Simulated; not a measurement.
Sb₂Mo in space group Cmc2_1 (No. 36; Mo on 4a, Sb on 4a, Sb on 4a), r²SCAN (plane waves, PAW), all energies at zero smearing, with the estimated change up to a 700 eV cutoff added, with one set of potentials and settings (totals compare only within such a set). Cell of 6 atoms (2 Mo, 4 Sb): -35931.574 eV.

```json
[
 {"element": "Mo", "reference phase": "Im-3m, 1 atoms in the cell", "E (eV/atom)": "-4967.6249"},
 {"element": "Sb", "reference phase": "R-3m, 2 atoms in the cell", "E (eV/atom)": "-6499.1983"}
]
```

Formation energy per atom, worked out: (-35931.574 − 2×(-4967.6249) − 4×(-6499.1983))/6 = 0.078 eV/atom (8 kJ per mol of atoms), at 0 K, without zero-point energy or fitted corrections.

The start of the workflow was typed in or built on a structure type; neither database checked (COD, Materials Project) lists it. Its standing as an ambient phase is unchecked. Symmetry was held in the r²SCAN relaxation; its stability against distortions is not shown here. No spin polarisation was allowed. The volume moved by -16 % from the start of the relaxation. The references are the lowest solids computed at this level, not always the standard phases. Spin–orbit coupling is left out wherever it is not named.

Potentials: the earlier of the program's two PAW sets. The files were generated under PBE; for other functionals the program regenerates the frozen cores, and for LDA and PBEsol the local potential too.
